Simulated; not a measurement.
# LuBi₂ClO₄: input and output

The input, for the program (plane waves, PAW):

```yaml
crystal:
  lattice:
    - [3.92850194, 0.00691245, 0.00283108]
    - [0.00691245, 3.95520468, 0.00087126]
    - [0.00655667, 0.00201845, 9.12457195]
  atoms:
    - { symbol: Cl, position: [0.005289, 0.937079, 0.487842] }
    - { symbol: Lu, position: [0.016239, 0.997164, 0.013488] }
    - { symbol: O, position: [0.497036, 0.015202, 0.852453] }
    - { symbol: O, position: [0.091398, 0.516866, 0.862156] }
    - { symbol: O, position: [0.576587, 0.974712, 0.146659] }
    - { symbol: O, position: [0.992866, 0.502367, 0.14292] }
    - { symbol: Bi, position: [0.536701, 0.540266, 0.732287] }
    - { symbol: Bi, position: [0.473257, 0.47113, 0.284908] }
kpoints:
  mp_grid: { grid: [5, 5, 2], shift: [0.0, 0.5, 0.5] }
magnetization:
  spin_polarized: false
scf:
  occupations: { method: methfessel_paxton, width: 0.0501 }
  lower_state_search: "off"
  max_iter: 200
hamiltonian:
  pseudopotentials: { kind: paw }
  xc: r2scan
basis:
  ecutwfc: 500
  fft_grid_basis: typed
output:
  forces: true
  stress: true
  eigenvalues: true
  bader: true
  populations: true
  elf: true
  write_potential: true
  volumetric_format: npy
  dos:
    e_range: [-12, 8]
    de: 0.05
    projected: { site_lists: { Bi: [Bi], Cl: [Cl], Lu: [Lu], O: [O] } }
checkpoint:
  read: saved_state
```

The run starts from an earlier solution of this cell. 

Excerpt of what it printed:

```
Lu: projections on atomic orbitals take those of the free atom [Kr 4d10] 4f14 5s2 5p6 5d1 6s2, of charge +0.00 (hamiltonian.pseudopotentials.projection_atoms); the dataset's partial waves leave at most 5.1e-5 of an orbital's norm unspanned inside its sphere
Pseudopotentials: kind: paw
Pseudopotential: Cl, paw, valence charge 7, recommended cutoff 500 eV (meta_gga), Cl.paw
Pseudopotential: Lu, paw, valence charge 25, recommended cutoff 500 eV (meta_gga), Lu.paw
Pseudopotential: O, paw, valence charge 6, recommended cutoff 500 eV (meta_gga), O.paw
Pseudopotential: Bi, paw, valence charge 15, recommended cutoff 500 eV (meta_gga), Bi.paw
Functional definition: r2SCAN
  exchange = r2scan_x(k0 = k0, k1 = k1, a1 = a1)
  correlation = r2scan_c
Crystal: 8 atoms, lattice volume = 141.777 Å³
Basis set: ecut = 500 eV, 3549 PW (Γ), exchange–correlation on 120×120×288 points (64 copies of the dense FFT grid, shifted against one another)
Bands: 52, of which v1, the nominal top of the filled ones, is band 43 counted from 1 (42 counted from 0)
Symmetry: 1 space group operations
Space group: P1 (ITA 1), of the structure as read, at distance tolerance 5.2e-5 Å
k-points: 25 of 50 (time reversal used)
Initial density: read from a saved state, or passed on in memory by an earlier SCF of this step, an earlier step, the calling program or the single point that the run made first
Functional: x = r2scan, c = r2scan; τ floored in thin density (d = 2e-4 eV/Å³)
Free energy (F): -42929.5358 eV
Harris-Foulkes:  -42929.5358 eV  (|F-HF|=6.29e-9)
Internal energy: -42929.5358 eV  (E = F + TS)
E sigma→0 (E₀):  -42929.5358 eV
Fermi energy:    9.5218 eV
--- Per-component energies (eV) ---
  E_band       = -302.7835
  E_kinetic    = 1878.1731
  E_local      = -14976.8706  (includes V_loc(G=0)·N_el)
  E_nonlocal   = 1919.2018
  E_hartree    = 6169.2606
  E_xc         = -893.8952
  E_vxc        = -1161.5075  (∫ρ·V_xc dr)
  E_paw        = -30067.1901  (= ΣΔE_a)
  E_vpaw       = -371.6025  (= ΣTr[D̂ρ^β])
  E_aug_tail   = 0.0035  (compensation charges beyond the density's cutoff)
  E_vtau       = 71.2968  (kinetic-family band-sum trace: ∫τ·v_τ [+ j·A + Jᵃ·Aᵃ] dr)
  E_ewald      = -6960.3833
  E_core_change = 2.1644  (= ΣΔE_core)
  E_smearing   = 0.0000  (= −TS)
--- Stress (GPa, compression-positive) ---
       -6.9698      -0.0761      -1.4668
       -0.0761      -6.5048       1.0704
       -1.4668       1.0704      -4.8810
  P = ⅓ Tr σ = -6.1185 GPa (-61.185 kbar)
--- Bader charges: 8 sites ---
  site symbol  charge [e]  shift [e]
     0     Cl     -0.7716     0.0000
     1     Lu      2.2680     0.0011
     2      O     -1.2763     0.0000
     3      O     -1.2753     0.0008
     4      O     -1.2748     0.0001
     5      O     -1.2679     0.0004
     6     Bi      1.8006     0.0006
     7     Bi      1.7972     0.0015
```

Origin: a known structure type with other elements, at an estimated volume, so it need not be a known compound. Caveats: atoms or cell far from equilibrium.

The run behind this (8 atoms in its input) took 2.7 min of wall time on one thread (processor not recorded). The program was a development build.
